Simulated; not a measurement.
CdSe: one input, then a changed one

The cell is COD entry 9011664, as deposited and not checked against the literature; nothing was relaxed. Its inner coordinates are ideal values, not refined ones.

First run: DFT, PBE, PAW with the program's default frozen-core files, scalar-relativistic.

Command: `dft run input.yaml --threads 1 --pin off --max-ram 4096MiB --backend cpu --events-out ev --progress --plain --runs-dir out` The run took 69 s on 1 thread of Arm Neoverse V1, on a shared host, peak memory 0.55 GiB.

```yaml
crystal:
  lattice:
    - [4.2984999142, 0.0, 0.0]
    - [-2.1492499571, 3.7226101239, 0.0]
    - [0.0, 0.0, 7.0152]
  atoms:
    - { symbol: Cd, position: [0.6666666667, 0.3333333333, 0.0] }
    - { symbol: Cd, position: [0.3333333333, 0.6666666667, 0.5] }
    - { symbol: Se, position: [0.6666666667, 0.3333333333, 0.375] }
    - { symbol: Se, position: [0.3333333333, 0.6666666667, 0.875] }
kpoints:
  mp_grid: { grid: [7, 7, 4] }
  band_path:
    path:
      - [0.0, 0.0, 0.0]
      - [0.5, 0.0, 0.0]
      - [0.3333333333, 0.3333333333, 0.0]
      - [0.0, 0.0, 0.0]
      - [0.0, 0.0, 0.5]
      - [0.5, 0.0, 0.5]
      - [0.3333333333, 0.3333333333, 0.5]
      - [0.0, 0.0, 0.5]
      - [0.5, 0.0, 0.5]
    npoints: 14
scf:
  occupations: { method: fermi_dirac, width: 0.02 }
hamiltonian:
  xc: pbe
  pseudopotentials: { kind: paw }
output:
  forces: true
  stress: true
  eigenvalues: true
  efg: { contact_densities: true }
  populations: true
  bader: true
  dos: { projected: true, de: 0.2, e_range: [-14, 8] }
  write_density: true
  write_potential: true
  elf: true
  volumetric_format: npy
```

Result: converged; pressure 2.99 GPa; largest force 0.021 eV/Å; gap on the k mesh 0.67 eV (the mesh can miss the band edges); 6 SCF iterations.

The input is then changed:

```diff
@@ -24,5 +24,5 @@
     npoints: 14
 scf:
-  occupations: { method: fermi_dirac, width: 0.02 }
+  occupations: { method: gaussian, width: 0.3 }
 hamiltonian:
   xc: pbe
@@ -34,9 +34,5 @@
   efg: { contact_densities: true }
   populations: true
-  bader: true
-  dos: { projected: true, de: 0.2, e_range: [-14, 8] }
-  write_density: true
-  write_potential: true
-  elf: true
-  volumetric_format: npy
+basis:
+  ecutwfc: "200 eV"
```

(1) Predict the outcome of the changed run.

Answers

(1) It converged; energy at zero smearing +7898.1 meV/atom from the first run; pressure 4.32 GPa; largest force 0.024 eV/Å; gap on the k mesh 0.60 eV (the mesh can miss the band edges); 8 SCF iterations.
